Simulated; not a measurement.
## Fields on a plane of ScOF (space group P4/nmm)

```xyz
6
Lattice="3.5356 0.0000 0.0000 0.0000 3.5356 0.0000 0.0000 0.0000 5.0278" Properties=species:S:1:pos:R:3 pbc="T T T"
Sc     1.7678     0.0000     3.5643
Sc     0.0000     1.7678     1.4635
O      0.0000     0.0000     2.5139
O      1.7678     1.7678     2.5139
F      1.7678     1.7678     0.0000
F      0.0000     0.0000     0.0000
```

The slice is a (001) plane (indices of the conventional cell) through the point (0.000, 0.500, 0.291) (fractional), spanned by u = [100] and v = [010] in vectors of this cell: u (3.54 Å) and v (3.54 Å, at 90° to u). It covers one period; positions are fractions (u, v).

Atoms on it: Sc at (0.00, 0.00).

Method: LDA (plane waves to 420 eV, PAW, scalar-relativistic). k mesh 9×9×7. Near the nuclei the fields are pseudised (PAW); where an atom keeps semicore shells as valence, they peak there. ScOF is run without spin polarisation. ScOF was relaxed with its symmetry unable to fall. The PAW data are the program's earlier set. This structure of ScOF comes from the Materials Project and wasn't matched to a measured cell, so whether it has been observed is unchecked.

```
v \ u  0.00  0.15  0.30  0.45  0.60  0.75  0.90
-----  ----  ----  ----  ----  ----  ----  ----
0.90      x  0.67  0.07  0.26  0.20  0.20  0.63
0.80   0.66  0.33  0.04  0.17  0.13  0.04  0.52
0.70   0.10  0.05  0.03  0.07  0.05  0.03  0.07
0.60   0.23  0.17  0.05  0.02  0.03  0.09  0.20
0.50   0.31  0.24  0.08  0.02  0.02  0.13  0.28
0.40   0.23  0.17  0.05  0.02  0.03  0.09  0.20
0.30   0.10  0.05  0.03  0.07  0.05  0.03  0.07
0.20   0.66  0.33  0.04  0.17  0.13  0.04  0.52
0.10      x  0.67  0.07  0.26  0.20  0.20  0.63
0.00      x  0.68  0.10  0.30  0.23  0.33     x
```

Values: electron localisation function (ELF). Points within 0.4 Å of a nucleus are blanked (x), as the pseudised field means little there.

```
|@@@@@@%%##++==----======----==++##%%@@@@|
|@@@@%%##**==------------------==**##%%@@|
|%%%%##**++==------------------==++**##%%|
|####**++==--::::::::::::::::::--==++**##|
|++++====--::::..::::::::::..::::--====++|
|====----::::..................::::----==|
|--------::......          ......::------|
|==------::::..              ..::::------|
|====----::::..              ..::::----==|
|====----::::..              ..::::----==|
|====----::::..              ..::::----==|
|==------::::..              ..::::------|
|--------::......          ......::------|
|====----::::..................::::----==|
|++++====--::::..::::::::::..::::--====++|
|####**++==--::::::::::::::::::--==++**##|
|%%%%##**++==------------------==++**##%%|
|@@@@%%##**==------------------==**##%%@@|
|@@@@@@%%##++==----======----==++##%%@@@@|
|@@@@@@%%##++==--==========--==++##%%@@@@|
```
Scale: ten equal steps from -1.64 (start of ' ') to 0.94 (end of '@'), in the order ' .:-=+*#%@'. Values: log₁₀ of the valence density in e/Å³. The map has 20 points along u (two characters each, u = 0 at the left) and 20 along v (v = 0 in the bottom row). The scale is logarithmic, as a density can span decades between atoms and voids.
